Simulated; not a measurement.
¹¹⁹Sn Mössbauer parameters in CdS with Sn replacing Cd

Cell: a supercell of CdS (wurtzite type, P6_3mc) built from a structure deposited in the COD, with the ions relaxed around the defect (PBE).

```cif
data_structure
_symmetry_space_group_name_H-M 'P 1'
_symmetry_Int_Tables_number 1
_cell_length_a 8.3000
_cell_length_b 12.4500
_cell_length_c 13.4740
_cell_angle_alpha 90.000
_cell_angle_beta 90.000
_cell_angle_gamma 120.000
_cell_volume 1205.80
loop_
_atom_site_label
_atom_site_type_symbol
_atom_site_fract_x
_atom_site_fract_y
_atom_site_fract_z
_atom_site_occupancy
Sn1 Sn 0.13441 0.23700 0.00508 1
Cd2 Cd 0.16736 0.22158 0.49781 1
Cd3 Cd 0.17110 0.55636 0.99802 1
Cd4 Cd 0.16769 0.55583 0.49862 1
Cd5 Cd 0.16971 0.89840 0.99994 1
Cd6 Cd 0.16839 0.88701 0.50293 1
Cd7 Cd 0.64891 0.21796 0.99834 1
Cd8 Cd 0.66914 0.22353 0.50152 1
Cd9 Cd 0.68577 0.56192 0.99973 1
Cd10 Cd 0.67448 0.55619 0.49781 1
Cd11 Cd 0.65228 0.87866 0.00018 1
Cd12 Cd 0.66532 0.88455 0.49716 1
Cd13 Cd 0.34615 0.10559 0.25629 1
Cd14 Cd 0.32704 0.11419 0.75066 1
Cd15 Cd 0.34115 0.44405 0.25351 1
Cd16 Cd 0.33866 0.44941 0.74131 1
Cd17 Cd 0.33540 0.77351 0.24772 1
Cd18 Cd 0.33450 0.77926 0.75103 1
Cd19 Cd 0.83750 0.10804 0.25309 1
Cd20 Cd 0.82250 0.10727 0.74165 1
Cd21 Cd 0.83793 0.44154 0.24710 1
Cd22 Cd 0.83581 0.44485 0.75087 1
Cd23 Cd 0.83936 0.77675 0.24859 1
Cd24 Cd 0.83398 0.77759 0.75003 1
S25 S 0.17736 0.21756 0.20445 1
S26 S 0.16008 0.22419 0.68732 1
S27 S 0.17213 0.55121 0.18665 1
S28 S 0.16597 0.55818 0.68644 1
S29 S 0.17274 0.88766 0.18782 1
S30 S 0.16859 0.89160 0.69081 1
S31 S 0.67304 0.21875 0.18666 1
S32 S 0.65984 0.22384 0.68891 1
S33 S 0.67216 0.55408 0.18777 1
S34 S 0.67406 0.55718 0.68563 1
S35 S 0.67031 0.88681 0.18828 1
S36 S 0.66357 0.88412 0.68486 1
S37 S 0.33558 0.10922 0.44329 1
S38 S 0.31296 0.12139 0.94062 1
S39 S 0.33826 0.44582 0.44131 1
S40 S 0.36300 0.46804 0.92821 1
S41 S 0.33285 0.77687 0.43606 1
S42 S 0.32060 0.77747 0.93870 1
S43 S 0.83137 0.10914 0.44102 1
S44 S 0.78167 0.09158 0.92710 1
S45 S 0.83637 0.44289 0.43530 1
S46 S 0.83627 0.44070 0.93910 1
S47 S 0.83835 0.77794 0.43669 1
S48 S 0.83834 0.78270 0.93803 1
```

Atoms are numbered from 1 in the order listed; like atoms form one site, named after its first atom.

The numbers come from a DFT calculation (PBE, plane waves and PAW, scalar-relativistic, 420 eV cutoff, Γ-centred 3×2×2 k-points, Fermi–Dirac smearing 0.01 eV).

Isomer shifts (against SnO₂) follow from the electron density at the nucleus, δ = α(ρ − ρ₀), with α = 0.099 mm s⁻¹ a₀³ and ρ₀ = 183191.44 a₀⁻³ from a line fitted to 8 measured compounds at this level of theory (rms miss 0.12 mm/s). ΔE_Q = ½eQV_zz(1 + η²/3)^½ with Q = -0.132 b for the 23.9 keV state.

**Question.** Where do the absorption lines lie?

**Answer.** Sn (1 atom a cell): δ = 3.80, |ΔE_Q| = 0.24 mm/s, a doublet too narrow to resolve, seen as one line at 3.80 mm/s.

The defect repeats with the cell of 48 atoms, so it feels its images: sites between two images don't show the values beside a lone defect, and zeros or small values of η there can come from the images' arrangement. Without spin–orbit coupling (the program notes it for Sn) the gradients can shift by some per cent, and by up to a factor of two, as the program warns. Shifts outside the range of the fitted compounds (-0.5 to 3.2 mm/s for Sn) are extrapolations.

The relaxation (8 steps) took 14 min of wall time (56 min of CPU time) and 8.2 GiB at its peak, on 4 threads of Arm Neoverse V2 (aarch64; 8 cores open to the job, memory cap 10.0 GiB, no GPU), a shared host with a load of 0.8 a core.
